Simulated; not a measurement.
Zr₃O:
```xyz
8
Lattice="2.8285 1.6330 5.1932 -2.8285 1.6330 5.1932 0.0000 -3.2660 5.1932" Properties=species:S:1:pos:R:3 pbc="T T T"
Zr    -0.8943     1.6330     9.0882
Zr     0.8943    -1.6330     6.4916
Zr    -0.9671    -1.5910     9.0882
Zr     0.9671     1.5910     6.4916
Zr     1.8614    -0.0420     9.0882
Zr    -1.8614     0.0420     6.4916
O      0.0000     0.0000     0.0000
O      0.0000     0.0000     7.7899
```

Relaxed with r²SCAN. Special points in fractions of this cell's reciprocal vectors: Γ (0.000, 0.000, 0.000); T (0.500, 0.500, 0.500); H2 (0.767, 0.233, 0.500); H0 (0.500, -0.233, 0.233); L (0.500, 0.000, 0.000); S0 (0.366, -0.366, 0.000); S2 (0.634, 0.000, 0.366); F (0.500, 0.000, 0.500).

Task: List the band energies nearest the Fermi level at these points for the unnamed program at the r²SCAN level (PAW).

Result: In eV from the Fermi level; about four levels below and three above (degenerate sets whole), none deeper than 8.9 eV; points with the same levels are listed once.

| k | below | above |
|---|---|---|
| Γ | -0.36 -0.36 -0.24 -0.24 | 0.09 0.44 0.44 |
| T | -1.31 -1.31 -1.31 -1.31 -0.10 -0.10 | 0.37 0.37 0.37 0.37 |
| H2 | -1.06 -1.06 -0.75 -0.75 | 0.43 0.43 1.16 1.16 |
| L | -1.03 -1.03 -0.63 -0.63 | 0.80 0.80 1.14 1.14 |
| S0 | -1.44 -1.00 -0.79 -0.44 | 0.35 0.53 1.13 |
| F | -1.07 -0.93 -0.23 -0.16 | 0.67 0.97 1.12 |

Space group R-3c. The workflow started from a Materials Project entry (that database holds measured and hypothetical structures alike); the Crystallography Open Database files this formula in space group No. 167, but the cells were not matched. Whether it is the stable phase at ambient conditions was not checked. Symmetry was held in the r²SCAN relaxation; whether a distortion lowers the energy is not shown. No spin polarisation was allowed. Spin–orbit coupling is left out wherever it is not named.

Potentials: the later of the program's two PAW sets.
